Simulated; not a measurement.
# BiPb (P-6m2), two-dimensional strain map

These are results of an electronic-structure code, DFT PBE, scalar-relativistic, plane waves, PAW, not measurements. The runs took a 420 eV cutoff, a Γ-centred 15×15×8 mesh and Gaussian smearing (0.15 eV). Spin–orbit coupling is left out, which can shift energies with elements as heavy as these. No spin polarisation. Energies are free energies at this smearing, counted from the undisturbed cell; pressure is positive in compression.

Zero of the scan (as given, not relaxed at this level; it stands at 1.2 GPa, and it needn't be the usual structure):

```
Bi Pb
1.0
     3.48852    0.00000    0.00000
    -1.74426    3.02115    0.00000
     0.00000    0.00000    5.91581
Bi Pb
1 1
Direct
  0.00000 0.00000 0.50000
  0.66667 0.33333 0.00000
```

The cell is strained by p along both x and y and by q along z, fractional coordinates fixed. Points are written (p, q).

Energy above the undisturbed cell in meV/atom (a dash: not computed):

```
 p \ q  -0.080  -0.040  0.000  0.040  0.080
-0.080   434.2   314.9      ?      ?  198.3
-0.040   191.6       –   63.2      –      –
 0.000    68.6       –    0.0      –   25.9
 0.080    46.0       –      ?      –  156.0
```

Q: Fill in the withheld energies.

A: (-0.080, 0.000): 245.4; (-0.080, 0.040): 211.2; (0.080, 0.000): 73.3.

Cost: 13 of the runs behind this (PBE single point; inputs of 2 atoms) took 5.2 to 8.1 s of wall time each (median 6.2 s), on one thread (processor not recorded). The program was a development build.
